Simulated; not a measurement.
## Cs4Sn and its competing phases

Computed with DFT PBE, scalar-relativistic, plane waves, PAW. All cells share a 420 eV cutoff and Γ-centred k meshes spaced at most about 0.3 Å⁻¹ (about 0.25 or finer for metals, 2π included). No spin polarisation.

The zero of energy is the elements' standard structures at the same level; no fitted shifts are applied. The references include grey tin.

These are static total energies at zero pressure.

The competitors are the elements and 2 reference phases of this chemical system (from databases or known types: Cs4Sn23, CsSn), relaxed at the same level; other known phases may be missing.

The candidate was reached from: Mn4N type (Pm-3m).

```
Cs Sn
1.0
     7.71364    0.00000    0.00000
     0.00000    7.71364    0.00000
     0.00000    0.00000    7.71364
Cs Sn
4 1
Direct
  0.00000 0.00000 0.00000
  0.50000 0.50000 0.00000
  0.50000 0.00000 0.50000
  0.00000 0.50000 0.50000
  0.50000 0.50000 0.50000
```

The lowest competing mixture at this composition:

```json
{"phase": "Cs", "space group": "-", "source": "element", "share of atoms": "0.6000", "ΔE_f (eV/atom)": "-0.0025"}
{"phase": "CsSn", "space group": "I4_1/acd (No. 142)", "source": "Materials Project", "share of atoms": "0.4000", "ΔE_f (eV/atom)": "-0.324"}
```

The lowest database cell of Cs (-0.0025) lies slightly below the reference, hence the non-zero entry.

Q: What are the hull's energy here, the candidate's formation energy and its margin?

A: The hull lies at -0.131 eV/atom, the weighted sum of the last column. The candidate has 0.058 eV/atom, which is 189 meV/atom above it. The candidate matches no cell in the subsets of the Crystallography Open Database and the Materials Project at hand. It is metastable at best. Whether it is a true minimum wasn't tested by phonons.
